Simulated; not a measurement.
A starting guess for HgI$_{2}$:

```
CELL_PARAMETERS angstrom
      0.00000     3.58080     3.58080
      3.58080     0.00000     3.58080
      3.58080     3.58080     0.00000
ATOMIC_POSITIONS crystal
  Hg 0.00000 0.00000 0.00000
  I  0.25000 0.25000 0.25000
  I  0.75000 0.75000 0.75000
```

Problem. What pressure does PBE in a plane-wave PAW code find here?

Solution. 10.3 GPa.

Problem. Cell and atoms are relaxed under the start's symmetry. What changes?

Solution. The volume grows by 26.0 % and the energy changes by -200 meV/atom; space group Fm-3m. Structure at the end of this first relaxation, on a coarse k-mesh:
```
CELL_PARAMETERS angstrom
      0.00000     3.86747     3.86747
      3.86747     0.00000     3.86747
      3.86747     3.86747     0.00000
ATOMIC_POSITIONS crystal
  Hg 0.00000 0.00000 0.00000
  I  0.25000 0.25000 0.25000
  I  0.75000 0.75000 0.75000
```

A made-up cell: these elements were put on the sites of a structure type; neither database checked (COD, Materials Project) lists it. COD files the formula under space group No. 36, 137, 141, 142, so this cell is another polymorph or a model. Its standing as an ambient phase is unchecked. The PBE relaxation kept the symmetry of its start; its stability against distortions is not shown here. Scalar-relativistic: spin–orbit coupling is off unless named, which matters more the heavier the elements.

Potentials: the later of the program's two PAW sets.
